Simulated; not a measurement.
CsNaTiO₃:
```xyz
12
Lattice="2.9423 -5.4505 0.0000 2.9423 5.4505 0.0000 0.0000 0.0000 5.5425" Properties=species:S:1:pos:R:3 pbc="T T T"
Cs     2.9423    -2.5286     4.1569
Cs     2.9423     2.5286     1.3856
Na     2.9423    -0.8088     1.3856
Na     2.9423     0.8088     4.1569
Ti     2.9423    -4.9177     1.3856
Ti     2.9423     4.9177     4.1569
O      2.9423    -3.1797     1.3856
O      2.9423     3.1797     4.1569
O      1.2580     0.0000     0.0000
O      4.6266     0.0000     0.0000
O      4.6266     0.0000     2.7713
O      1.2580     0.0000     2.7713
```

This is the LDA-relaxed structure. Cartesian axes are those of the cell as given.

Task: All from plane-wave PAW LDA, unless another level is named. Predict the static dielectric constant ε0 (ions relaxed, cell fixed).

Result: 7.87 (xx), 8.62 (yy), 15.9 (zz).

Task: What about the electronic dielectric constant ε∞ (DFPT)?

Result: 3.36 (xx), 3.68 (yy), 4.25 (zz).

Space group Cmcm. The first step of the workflow began from a Materials Project structure, measured or hypothetical; the Crystallography Open Database copy checked does not list it. Whether it is the stable phase at ambient conditions was not checked. Symmetry was held in the LDA relaxation; of distortions, only those at the zone centre were tested. No spin polarisation was allowed. Scalar-relativistic: spin–orbit coupling is off unless named, which matters more the heavier the elements.

Potentials: the later of the program's two PAW sets.
